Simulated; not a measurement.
What DFT gives for TiCd

```
Ti Cd
1.0
     2.91013    0.00000    0.00000
     0.00000    2.91013    0.00000
     0.00000    0.00000    8.97289
Ti Cd
2 2
Direct
  0.00000 0.50000 0.60800
  0.50000 0.00000 0.39200
  0.00000 0.50000 0.13000
  0.50000 0.00000 0.87000
```

Method: PBE, spin-orbit coupling; PAW, plane waves to 420 eV, 10×10×4 Γ-centred mesh, fermi-dirac occupations (width 0.1 eV), atoms fixed.

The state carries no moments; the state need not be the lowest.

(1) Which element gives electrons and which takes them?

(2) Which atom feels the largest force, and which way?

(3) What is the formation energy?

(4) What happens at the Fermi level?

Origin: a database entry at a rescaled volume. Caveats: the SCF threshold is loose for a stress.

## Answers

(1) Bader charges in e: Ti +0.40, Cd -0.34. In the mean Ti gives up most and Cd takes most. There are 2 density maxima away from the nuclei.

(2) The largest is on Cd3 (and as large on other atoms): 0.26 eV/Å, components (0.00, 0.00, 0.26). It makes 90° with the line to a nearest neighbour, Cd3 at 2.91 Å.

(3) -0.07 eV an atom against the elements' usual phases (free molecules for gases, crystals otherwise, with no correction for O₂ or N₂), so it is bound against them; other compounds may still compete. Relaxing would lower it.

(4) It is a metal, with about 2.2 states/eV a cell as the mean within 0.25 eV of the Fermi level, mostly Ti d (76 %).

Run time: the run behind this (4 atoms in its input) took 2.9 min on 2 threads (processor not recorded). The program was a development build.
